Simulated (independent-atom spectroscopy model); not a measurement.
Model calculation of the refractive index n = 1 − δ + i β from Henke atomic scattering factors, independent atoms; the tables cover 30 eV to 30 keV.

The intended calculation: NaCaMg₂F₇, density 2.901 g/cm³, photon energy 5414.7 eV.

Problem. This was typed. What does the program do?

```yaml
formula: Na7Ca2MgF
density: 2.901   # g/cm3
photon_energy: 5414.7   # eV
```

Solution. It runs and returns δ = 2.018e-05, β = 1.095e-06. The atom counts were typed in reverse order, Na₇Ca₂MgF for NaCaMg₂F₇. The sound input gives δ = 2.008e-05 and β = 7.576e-07.
